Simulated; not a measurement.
ScF3:
```
CELL_PARAMETERS angstrom
      4.02136     0.00000     0.00000
      0.00000     4.02136     0.00000
      0.00000     0.00000     4.02136
ATOMIC_POSITIONS crystal
  Sc 0.00000 0.00000 0.00000
  F  0.00000 0.00000 0.50000
  F  0.50000 0.00000 0.00000
  F  0.00000 0.50000 0.00000
```

Relaxed with PBEsol.

Task: Which orbitals make up the states near the band edges at the PBEsol level (PAW)?

Result: Top 1 eV of the valence band: F 2p 98 %. Bottom 1 eV of the conduction band: Sc 3d 91 %, F 2p 7 %. Projections are on Löwdin-orthogonalised atomic valence shells; empty p or d shells of many metals are not among them.

Task: Tabulate the density of states.

Result: States/eV per cell of 4 atoms, in 0.25 eV bins, energy from the valence-band maximum.

| E (eV) | total | F 2p | Sc 3d | Sc 4s |
|---|---|---|---|---|
| -3.21 | 0.00 | 0.00 | 0.00 | 0.00 |
| -2.96 | 5.37 | 4.35 | 0.75 | 0.21 |
| -2.71 | 3.33 | 2.75 | 0.46 | 0.06 |
| -2.46 | 2.92 | 2.50 | 0.31 | 0.03 |
| -2.21 | 4.39 | 3.77 | 0.53 | 0.01 |
| -1.96 | 6.64 | 5.85 | 0.66 | 0.01 |
| -1.71 | 8.27 | 7.54 | 0.54 | 0.01 |
| -1.46 | 5.82 | 5.33 | 0.39 | 0.02 |
| -1.21 | 4.88 | 4.47 | 0.36 | 0.02 |
| -0.96 | 5.24 | 4.98 | 0.21 | 0.01 |
| -0.71 | 8.70 | 8.50 | 0.14 | 0.01 |
| -0.46 | 9.42 | 9.31 | 0.06 | 0.00 |
| -0.21 | 5.48 | 5.46 | 0.01 | 0.00 |
| 0.04 | 1.55 | 1.55 | 0.00 | 0.00 |
| 0.29 | 0.00 | 0.00 | 0.00 | 0.00 |
| 0.54 | 0.00 | 0.00 | 0.00 | 0.00 |
| 0.79 | 0.00 | 0.00 | 0.00 | 0.00 |
| 1.04 | 0.00 | 0.00 | 0.00 | 0.00 |
| 1.29 | 0.00 | 0.00 | 0.00 | 0.00 |
| 1.54 | 0.00 | 0.00 | 0.00 | 0.00 |
| 1.79 | 0.00 | 0.00 | 0.00 | 0.00 |
| 2.04 | 0.00 | 0.00 | 0.00 | 0.00 |
| 2.29 | 0.00 | 0.00 | 0.00 | 0.00 |
| 2.54 | 0.00 | 0.00 | 0.00 | 0.00 |
| 2.79 | 0.00 | 0.00 | 0.00 | 0.00 |
| 3.04 | 0.00 | 0.00 | 0.00 | 0.00 |
| 3.29 | 0.00 | 0.00 | 0.00 | 0.00 |
| 3.54 | 0.00 | 0.00 | 0.00 | 0.00 |
| 3.79 | 0.00 | 0.00 | 0.00 | 0.00 |
| 4.04 | 0.00 | 0.00 | 0.00 | 0.00 |
| 4.29 | 0.00 | 0.00 | 0.00 | 0.00 |
| 4.54 | 0.00 | 0.00 | 0.00 | 0.00 |
| 4.79 | 0.00 | 0.00 | 0.00 | 0.00 |
| 5.04 | 0.00 | 0.00 | 0.00 | 0.00 |
| 5.29 | 0.00 | 0.00 | 0.00 | 0.00 |
| 5.54 | 0.00 | 0.00 | 0.00 | 0.00 |
| 5.79 | 0.00 | 0.00 | 0.00 | 0.00 |
| 6.04 | 0.00 | 0.00 | 0.00 | 0.00 |
| 6.29 | 1.06 | 0.01 | 1.04 | 0.00 |
| 6.54 | 2.67 | 0.09 | 2.56 | 0.00 |
| 6.79 | 3.48 | 0.22 | 3.22 | 0.00 |
| 7.04 | 5.71 | 0.52 | 5.10 | 0.01 |
| 7.29 | 5.74 | 0.66 | 4.91 | 0.01 |
| 7.54 | 3.55 | 0.51 | 2.87 | 0.00 |
| 7.79 | 1.79 | 0.29 | 1.40 | 0.00 |
| 8.04 | 1.21 | 0.02 | 0.97 | 0.05 |
| 8.29 | 1.86 | 0.06 | 1.40 | 0.13 |
| 8.54 | 2.23 | 0.12 | 1.65 | 0.17 |
| 8.79 | 1.81 | 0.13 | 1.24 | 0.21 |
| 9.04 | 1.66 | 0.15 | 1.05 | 0.25 |
| 9.29 | 1.80 | 0.19 | 1.12 | 0.28 |
| 9.54 | 1.80 | 0.23 | 1.10 | 0.27 |
| 9.79 | 1.76 | 0.25 | 1.03 | 0.28 |
| 10.04 | 1.82 | 0.27 | 1.00 | 0.29 |
| 10.29 | 1.91 | 0.30 | 0.98 | 0.28 |
| 10.54 | 2.08 | 0.32 | 0.95 | 0.27 |
| 10.79 | 0.97 | 0.07 | 0.18 | 0.22 |
| 11.04 | 0.71 | 0.02 | 0.03 | 0.17 |

Space group Pm-3m (ReO3 type). The workflow started from a Materials Project entry (that database holds measured and hypothetical structures alike); the Crystallography Open Database files this formula in space group No. 221, but the cells were not matched. Its standing as an ambient phase is unchecked. The cell was relaxed with PBEsol under the symmetry of its start; whether a distortion lowers the energy is not shown. No spin polarisation was allowed.

Potentials: the earlier of the program's two PAW sets. The files were generated under PBE; for other functionals the program regenerates the frozen cores, and for LDA and PBEsol the local potential too.
